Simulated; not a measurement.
AcPd₃ in the BiF3-type structure

The computed numbers are results of PBEsol, scalar-relativistic (no spin polarisation) in a plane-wave PAW code at 600 eV, 8×8×8 k-mesh, Gaussian smearing of 0.05 eV; PAW files: the program's generated set soft_2.

```xyz
4
Lattice="0.0000 3.3953 3.3953 3.3953 0.0000 3.3953 3.3953 3.3953 0.0000" Properties=species:S:1:pos:R:3 pbc="T T T"
Ac    0.0000    0.0000    0.0000
Pd    3.3953    3.3953    3.3953
Pd    1.6977    1.6977    1.6977
Pd    5.0930    5.0930    5.0930
```

This is a trial structure made by placing the elements on a prototype's sites, so it needn't be the stable form.

Task: Which orbitals carry the states at the Fermi level, and how many states are there?

Result: Within 0.1 eV of it: Ac 6d 56 %, Pd 4d 32 % (shares among the projected shells; no valence p shell of Ac is among them; no valence p shell of Pd is among them). The Fermi level sits on a steep edge: the density of states is 2.7, 2.0 and 1.6 states/eV per cell at −0.1, 0 and +0.1 eV.

Density of states (tetrahedra, averaged over 0.3 eV; states/eV per cell of 4 atoms; energy in eV from the Fermi level):

| E (eV) | DOS |
| --- | --- |
| -6.10 | 0.0 |
| -5.80 | 0.1 |
| -5.50 | 0.2 |
| -5.20 | 0.3 |
| -4.90 | 0.7 |
| -4.60 | 5.6 |
| -4.30 | 6.9 |
| -4.00 | 8.0 |
| -3.70 | 14.0 |
| -3.40 | 9.1 |
| -3.10 | 9.4 |
| -2.80 | 9.6 |
| -2.50 | 5.8 |
| -2.20 | 7.0 |
| -1.90 | 9.1 |
| -1.60 | 14.0 |
| -1.30 | 5.3 |
| -1.00 | 1.2 |
| -0.70 | 0.3 |
| -0.40 | 0.2 |
| -0.10 | 3.5 |
| 0.20 | 1.6 |
| 0.50 | 2.3 |
| 0.80 | 3.1 |
| 1.10 | 2.2 |
| 1.40 | 2.0 |
| 1.70 | 3.0 |
| 2.00 | 1.8 |
| 2.30 | 1.0 |
| 2.60 | 0.8 |
| 2.90 | 1.1 |
| 3.20 | 1.7 |
| 3.50 | 2.1 |
| 3.80 | 1.0 |
| 4.10 | 2.5 |
| 4.40 | 2.3 |
| 4.70 | 3.5 |
| 5.00 | 5.4 |
| 5.30 | 4.6 |

With 75 valence electrons in the calculation's cell and no magnetic order, the bands, two electrons each, can't all be full or empty: band theory demands a metal. (Only strong correlation, outside this picture, could make a Mott insulator of it.)

Scalar-relativistic only: spin–orbit splittings of the heavy atoms' levels are missing.

Cost: the PBEsol single point behind this (4 atoms in its input) took 18 s (wall time) on 4 threads (processor not recorded). The program was a development build.
